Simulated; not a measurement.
**Sensitivity of the gradients in LaZn3P3 to the input**

This input was run with an electronic-structure code:

```yaml
crystal:
  lattice:
    - [4.049012186, 0.0, 0.0]
    - [-2.024506093, 3.5065474133, 0.0]
    - [0.0, 0.0, 20.18381147]
  atoms:
    - { symbol: La, position: [0.0, 0.0, 0.5] }
    - { symbol: La, position: [0.0, 0.0, 0.0] }
    - { symbol: Zn, position: [0.6666666667, 0.3333333333, 0.25] }
    - { symbol: Zn, position: [0.3333333333, 0.6666666667, 0.75] }
    - { symbol: Zn, position: [0.6666666667, 0.3333333333, 0.63115875] }
    - { symbol: Zn, position: [0.3333333333, 0.6666666667, 0.36884125] }
    - { symbol: Zn, position: [0.3333333333, 0.6666666667, 0.13115875] }
    - { symbol: Zn, position: [0.6666666667, 0.3333333333, 0.86884125] }
    - { symbol: P, position: [0.6666666667, 0.3333333333, 0.08963959] }
    - { symbol: P, position: [0.3333333333, 0.6666666667, 0.91036041] }
    - { symbol: P, position: [0.3333333333, 0.6666666667, 0.58963959] }
    - { symbol: P, position: [0.6666666667, 0.3333333333, 0.41036041] }
    - { symbol: P, position: [0.6666666667, 0.3333333333, 0.75] }
    - { symbol: P, position: [0.3333333333, 0.6666666667, 0.25] }
kpoints:
  mp_grid: { grid: [8, 8, 2] }
scf:
  occupations: { method: fermi_dirac, width: 0.02 }
hamiltonian:
  xc: pbe
  pseudopotentials: { kind: paw, frozen_core: stored }
  hubbard: { sites: [{ species: La, l: f, u_eff: 8.0 }], double_counting: fll }
output:
  forces: true
  stress: true
  populations: true
  efg: { quadrupole_moments_barn: { La: 0.206, Zn: 0.122 } }
```

It converged. Of its output the block on the nuclei alone is shown, without the SCF iterations, energies, forces and stress (one atom of each set):

```
--- PAW observables at the nuclei: V_zz in 10²¹ V/m², potentials from the cell's mean, atoms counted from 1 ---
  atom   1  La V_zz =    +2.862161   η = 0.0000   by run symmetry: allowed   C_q = +14.2566 MHz
            electrostatic potential = -9872.383969 V   contact ρ = none
  atom   3  Zn V_zz =   +12.852159   η = 0.0000   by run symmetry: allowed   C_q = +37.9132 MHz
            electrostatic potential = -3944.359746 V   contact ρ = none
  atom   5  Zn V_zz =    -0.967082   η = 0.0000   by run symmetry: allowed   C_q = -2.8528 MHz
            electrostatic potential = -3943.776310 V   contact ρ = none
  atom   9  P  V_zz =    -2.258164   η = 0.0000   by run symmetry: allowed
            electrostatic potential = -1496.844618 V   contact ρ = none
  atom  13  P  V_zz =    +3.030375   η = 0.0000   by run symmetry: allowed
            electrostatic potential = -1497.056008 V   contact ρ = none
```

Q: Can these gradients be trusted, and how do they compare with a run on standard settings?

A: Only as results of these settings. Against the standard input the change is `hamiltonian.hubbard`: not typed → {sites: [{species: La, l: f, u_eff: 8.0}], double_counting: fll}. A site carries the number of its first atom; V_zz in 10²¹ V/m².

```csv
site,atom,V_zz standard,η standard,V_zz here,η here
La,1,3.53,0.00,2.86,0.00
Zn3,3,12.90,0.00,12.85,0.00
Zn5,5,-1.11,0.00,-0.97,0.00
P9,9,-2.13,0.00,-2.26,0.00
P13,13,2.95,0.00,3.03,0.00
```

The largest change of V_zz is on La, from 3.53 to 2.86. In per cent, |V_zz| changes by -19 on La, 0 on Zn, +3 to +6 on P (all sites that start above 2). SCF iterations: 9 and 12. New warnings: filled band counts differ across k points.

On the reference run: Without spin–orbit coupling (the program notes it for La) the gradients can shift by some per cent, and by up to a factor of two, as the program warns. With a gap of 0.2 eV on this mesh, the gradients can still move by some per cent as the k-mesh gets denser.

Timing: of two timed runs behind this (inputs of 14 atoms), the shorter took 26 s of wall time and the longer 36 s, on one thread of Intel Xeon 6975P-C (Granite Rapids). Launch command: `dft run input.yaml --threads 1 --pin off --max-ram 3072MiB --backend cpu --events-out ev --progress --plain --runs-dir out`. The hosts were shared, and the program was a development build.
